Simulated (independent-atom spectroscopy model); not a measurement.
**X-ray reflectivity of MgO / B₄C / InP / Al₂O₃**

Simulated: specular X-ray reflectivity by Parratt recursion with Névot-Croce roughness and Henke factors; no beam divergence or background; θ is the grazing angle of incidence, not 2θ. Photon energy 17479.3 eV; layers from the top.

| layer | density (g/cm³) | thickness (nm) | roughness of its top (nm) |
| --- | --- | --- | --- |
| MgO | 3.08 | 1.89 | 0.13 |
| B₄C | 2.49 | 3.48 | 0.63 |
| InP | 4.15 | 3.63 | 0.96 |
| Al₂O₃ | 3.95 | substrate | 0.96 |

(θ (°), log₁₀ R): (0.100, -0.01), (0.150, -1.56), (0.200, -2.63), (0.250, -2.60), (0.300, -2.72), (0.350, -2.87), (0.400, -3.05), (0.450, -3.30), (0.500, -3.61), (0.550, -3.88), (0.600, -4.04), (0.650, -4.13), (0.700, -4.25), (0.750, -4.40), (0.800, -4.56), (0.850, -4.70), (0.900, -4.82), (0.950, -4.94), (1.000, -5.03), (1.050, -5.12), (1.100, -5.20), (1.150, -5.28), (1.200, -5.36), (1.250, -5.43), (1.300, -5.51), (1.350, -5.58), (1.400, -5.65), (1.450, -5.72), (1.500, -5.79), (1.550, -5.86), (1.600, -5.92), (1.650, -5.99), (1.700, -6.05), (1.750, -6.12), (1.800, -6.18), (1.850, -6.24), (1.900, -6.30), (1.950, -6.36), (2.000, -6.41), (2.050, -6.47)

The reflectivity stays below one half from 0.15° on. Away from its ends the grid shows 1 minimum deeper than 0.02 in log₁₀ R, and log₁₀ R is -6.5 at 2.05°.
